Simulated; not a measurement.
Relaxed-ion elastic tensor of N in space group P4_2/mnm (No. 136; N on 4f) in GPa (Voigt order), PBE+D3(BJ) (plane waves, PAW); density 1.04 g/cm³, 22.31 Å³ per atom.

```
3.8  2.2  2.2  0.0  0.0  0.0
2.2  3.8  2.2  0.0  0.0  0.0
2.2  2.2  4.7  0.0  0.0  0.0
0.0  0.0  0.0  0.2  0.0  0.0
0.0  0.0  0.0  0.0  0.2  0.0
0.0  0.0  0.0  0.0  0.0  1.1
```

Problem. Is the crystal mechanically stable?

Solution. On the edge, within the error: the smallest eigenvalue of C is 0.2 GPa.

Problem. Work out the Voigt, Reuss and Hill averages.

Solution. K_V = 2.8, K_R = 2.8, K_H = 2.8; G_V = 0.7, G_R = 0.4, G_H = 0.5 GPa.

Problem. Give Young's modulus, Poisson's ratio, Pugh's ratio and the universal anisotropy index.

Solution. E = 9KG/(3K + G) = 1.5 GPa; ν = 0.41; K/G = 5.31 (ductile by the Pugh limit of 1.75); A_U = 5G_V/G_R + K_V/K_R − 6 = 4.44.

Problem. Estimate the sound speeds and the Debye temperature.

Solution. v_l = √((K + 4G/3)/ρ) = 1840 m/s, v_t = √(G/ρ) = 714 m/s, mean 809 m/s; Θ = (h/k)(3n/4πV)^(1/3) v_m = 85.6 K.

Problem. Solve the Christoffel equation for the three sound speeds along x, y, z.

Solution. Eigenvalues of C_ijkl n_j n_l equal ρv². In km/s, slowest first: x 0.43, 1.05, 1.91; y 0.43, 1.05, 1.91; z 0.43, 0.43, 2.13.

Problem. How much does each axis shrink under pressure?

Solution. Linear compressibilities β_i = Σ_j S_ij (j = 1 to 3): x 140, y 140, z 86 per TPa.

The first step of the workflow began from a Materials Project structure, measured or hypothetical; the Crystallography Open Database copy checked does not list it. It is not the usual solid phase (space group No. 205). The cell was relaxed with PBE+D3(BJ) under the symmetry of its start; its stability against distortions is not shown here. The substance is a gas or liquid at ambient conditions.

Potentials: the later of the program's two PAW sets.
